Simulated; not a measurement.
LaAlO$_{3}$:
```
CELL_PARAMETERS angstrom
      2.65086     1.53047     4.31147
     -2.65086     1.53047     4.31147
      0.00000    -3.06094     4.31147
ATOMIC_POSITIONS crystal
  La 0.25000 0.25000 0.25000
  La 0.75000 0.75000 0.75000
  Al 0.00000 0.00000 0.00000
  Al 0.50000 0.50000 0.50000
  O  0.78104 0.71896 0.25000
  O  0.25000 0.78104 0.71896
  O  0.71896 0.25000 0.78104
  O  0.21896 0.28104 0.75000
  O  0.75000 0.21896 0.28104
  O  0.28104 0.75000 0.21896
```

Relaxed with LDA. Special points in fractions of this cell's reciprocal vectors: Γ (0.000, 0.000, 0.000); T (0.500, 0.500, 0.500); H2 (0.749, 0.251, 0.500); H0 (0.500, -0.251, 0.251); L (0.500, 0.000, 0.000); S0 (0.375, -0.375, 0.000); S2 (0.625, 0.000, 0.375); F (0.500, 0.000, 0.500).

Task: List the band energies nearest the valence-band maximum at these points for plane-wave PAW LDA.

Result: In eV from the valence-band maximum; about four levels below and three above (degenerate sets whole), none deeper than 8.9 eV; points with the same levels are listed once.

```json
[
 {"k": "Γ", "below": "-0.21 -0.21 -0.06 -0.06 -0.01", "above": "3.89 3.89 4.81 4.81"},
 {"k": "T", "below": "-0.50 -0.50 -0.50 -0.50", "above": "4.71 4.71 4.71 4.71"},
 {"k": "H2", "below": "-1.02 -1.02 -0.54 -0.54", "above": "4.67 4.67 4.82 4.82"},
 {"k": "L", "below": "-0.53 -0.53 -0.25 -0.25", "above": "4.64 4.64 4.70 4.70"},
 {"k": "S0", "below": "-1.20 -0.99 -0.94 -0.13", "above": "4.66 4.66 4.72"},
 {"k": "F", "below": "-1.24 -0.96 -0.95 0.00", "above": "4.66 4.66 4.67"}
]
```

Space group R-3c. Symmetry was held in the LDA relaxation. Scalar-relativistic: spin–orbit coupling is off unless named, which matters more the heavier the elements.

Potentials: the later of the program's two PAW sets.
